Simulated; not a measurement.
HfRh:
```
HfRh
1.0
    3.27392     0.00000     0.00000
    0.00000     3.27392     0.00000
    0.00000     0.00000     3.27392
Hf Rh
1 1
Direct
  0.00000   0.00000   0.00000
  0.50000   0.50000   0.50000
```

Relaxed with PBE. Special points in fractions of this cell's reciprocal vectors: Γ (0.000, 0.000, 0.000); X (0.000, 0.500, 0.000); M (0.500, 0.500, 0.000); R (0.500, 0.500, 0.500).

Q: List the band energies nearest the Fermi level at these points for DFT-PBE with PAW potentials.

A: In eV from the Fermi level; about four levels below and three above (degenerate sets whole), none deeper than 8.9 eV; points with the same levels are listed once.

| k | below | above |
|---|---|---|
| Γ | -5.08 -5.08 -2.42 -2.42 -2.42 | 1.28 1.28 4.83 4.83 4.83 |
| X | -2.57 -2.57 -1.88 -1.08 | 0.01 1.10 1.10 |
| M | -3.63 -3.63 -1.11 -0.27 | 0.67 0.67 1.95 |
| R | -2.13 -2.13 -2.13 -1.05 -1.05 | 5.63 5.63 5.74 |

Space group Pm-3m (CsCl type). The first step of the workflow began from a Materials Project structure, measured or hypothetical; the Crystallography Open Database files this formula in space group No. 221, but the cells were not matched. Its standing as an ambient phase is unchecked. Symmetry was held in the PBE relaxation; whether a distortion lowers the energy is not shown. The run is not spin-polarised. Spin–orbit coupling is left out wherever it is not named.

Potentials: the later of the program's two PAW sets.
